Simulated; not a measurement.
KMgF3:
```xyz
5
Lattice="3.9807 0.0000 0.0000 0.0000 3.9807 0.0000 0.0000 0.0000 3.9807" Properties=species:S:1:pos:R:3 pbc="T T T"
K      1.9904     1.9904     1.9904
Mg     0.0000     0.0000     0.0000
F      1.9904     0.0000     0.0000
F      0.0000     1.9904     0.0000
F      0.0000     0.0000     1.9904
```

Relaxed with r²SCAN.

**Question.** Give charges and volumes of the independent atoms from Bader basins, DFT-r²SCAN with PAW potentials.

**Answer.** 

```
atom  Bader charge (e)  Bader volume (Å³)
----  ----------------  -----------------
K1               +0.89               16.9
Mg2              +1.79                4.4
F3               -0.89               13.9
```

Space group Pm-3m (cubic perovskite). Symmetry was held in the r²SCAN relaxation; phonons on a q-mesh show no instability.

Potentials: the later of the program's two PAW sets.
